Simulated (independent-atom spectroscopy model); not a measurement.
# Data sheet for Ti₅Re₂₄ from an independent-atom model

Density 17.581 g/cm³ (from a DFT-relaxed cell); formula mass 4710 g/mol; mass fractions Ti 5.1 %, Re 94.9 %.

**Photoelectron survey.** Peak areas are calculated for a homogeneous solid (computed cross sections, dipole angular factors, TPP-2M paths, tabulated binding energies of the elements, no chemical shifts). The TPP-2M gap parameter is set to 0, which shortens the paths if the solid is an insulator. Listed are full shells bound by more than 14 eV, with kinetic energy above 150 eV and area above 1 % of the strongest (a doublet is listed only if both partners pass the cuts on binding and kinetic energy, and then whole if its stronger partner passes 1 %); Auger lines and the 2s levels of N, O and F are left out, and shallow levels are bands in real solids.

Conditions: photon energy 1486.7 eV, 45° between source and analyser.

```
binding energy (eV)  assignment  relative intensity
               32.6       Ti 3p                 1.9
               34.6    Re 5p3/2                 9.3
               40.5    Re 4f7/2                71.0
               42.9    Re 4f5/2                55.8
               45.6    Re 5p1/2                 4.1
               83.0       Re 5s                 4.0
              260.5    Re 4d5/2               100.0
              273.9    Re 4d3/2                69.1
              446.8    Re 4p3/2                45.7
              453.8    Ti 2p3/2                 9.1
              460.2    Ti 2p1/2                 4.7
              518.7    Re 4p1/2                17.2
              560.9       Ti 2s                 4.9
              625.4       Re 4s                13.1
```

**Core-loss edges.** Simulated for a thin specimen: atoms × partial cross section (first Born approximation, Dirac-Hartree-Slater continuum), single scattering, no white lines or giant resonances. Listed are K, p, d and f edges from 35 to 3200 eV; where a pair is split by more than 0.35 of the window only the lower edge is given, and overlap of windows is ignored.

Conditions: 80 keV beam, collection semi-angle 20 mrad, window 100 eV.

```
edge (eV)  assignment  relative intensity  cross section (b)
       40     Re N6,7               100.0             123000
      260     Re N4,5                 4.3               5290
      447       Re N3                 1.2               1500
      454     Ti L2,3                 1.8              10600
     1883       Re M5                0.20                244
     2367       Re M3               0.036               44.9
```

**Electron mean free paths.** Computed with TPP-2M (inelastic) and free-atom Dirac partial waves (elastic, transport); the effective attenuation length for overlayers is L = λ(1 − 0.738 ω) with albedo ω = λ/(λ + λ_tr). The TPP-2M gap parameter is set to 0, which shortens the paths if the solid is an insulator. Both formulas are extrapolated above 2 keV.

TPP-2M valence count per formula unit: 188; free-electron plasmon energy 24.1 eV.

```csv
energy (eV),inelastic λ (nm),elastic (nm),transport (nm),albedo,attenuation length (nm)
100,0.457,0.151,0.836,0.353,0.338
141,0.482,0.181,1.08,0.309,0.372
300,0.668,0.287,1.46,0.314,0.513
700,1.14,0.470,1.93,0.371,0.827
1400,1.88,0.665,3.47,0.351,1.39
5000,5.11,1.32,16.0,0.242,4.19
5150,5.23,1.34,16.6,0.239,4.31
10000,9.05,1.97,42.1,0.177,7.87
```

**X-ray optical constants.** Computed refractive index n = 1 − δ + iβ (Henke tables, independent atoms, no near-edge structure). The attenuation length counts photoabsorption alone, and no critical angle is given where β exceeds 0.3 δ.

```
hν (eV)          δ          β  attenuation length (μm)  critical angle (°)
  91.84  7.703e-02  3.446e-02                   0.0312                   –
    123  3.549e-02  2.374e-02                   0.0338                   –
    188  1.662e-02  1.619e-02                   0.0324                   –
    211  1.394e-02  1.434e-02                   0.0326                   –
    237  1.191e-02  1.274e-02                   0.0327                   –
 1253.6  1.246e-03  3.694e-04                    0.213                2.86
 1486.7  8.580e-04  2.163e-04                    0.307                2.37
   1740  5.496e-04  1.314e-04                    0.431                1.90
 2293.2  4.027e-04  2.204e-04                    0.195                   –
 8047.8  4.302e-05  3.718e-06                     3.30               0.531
 9251.7  3.196e-05  2.253e-06                     4.73               0.458
```

The total electron density is 4.30 per Å³.
